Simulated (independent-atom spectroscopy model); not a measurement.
Angle-resolved photoemission from 2.4 nm Ag on Al₂O₃

Simulated: angle-resolved photoelectron peak ratio of a uniform film on a substrate, with effective attenuation lengths from TPP-2M inelastic mean free paths (nominal band gaps) corrected for elastic scattering by the single-scattering albedo, Dirac-Hartree-Slater cross sections, magic-angle geometry in the dipole approximation. Angles are from the surface normal. Film Ag (10.3 g/cm³) on Al₂O₃ (3.95 g/cm³), photon energy 1486.7 eV, peaks Ag 3d5/2 (film) and O 1s (substrate).

Attenuation lengths: 1.26 nm for the film peak in the film, 1.11 nm for the substrate peak in the film and 2.06 nm in the substrate.

The ratio is R = R∞·[1 − exp(−d/(L_f cos θ))]/exp(−d/(L_s cos θ)), with L_f and L_s the first two lengths and R∞ = 1.815 the ratio of the bulk signals, which holds the third.

| emission angle (°) | film/substrate ratio |
| --- | --- |
| 0 | 13.5 |
| 10 | 14.1 |
| 20 | 15.9 |
| 30 | 19.8 |
| 40 | 28.3 |
| 45 | 36.4 |
| 50 | 50.4 |
| 55 | 77.0 |
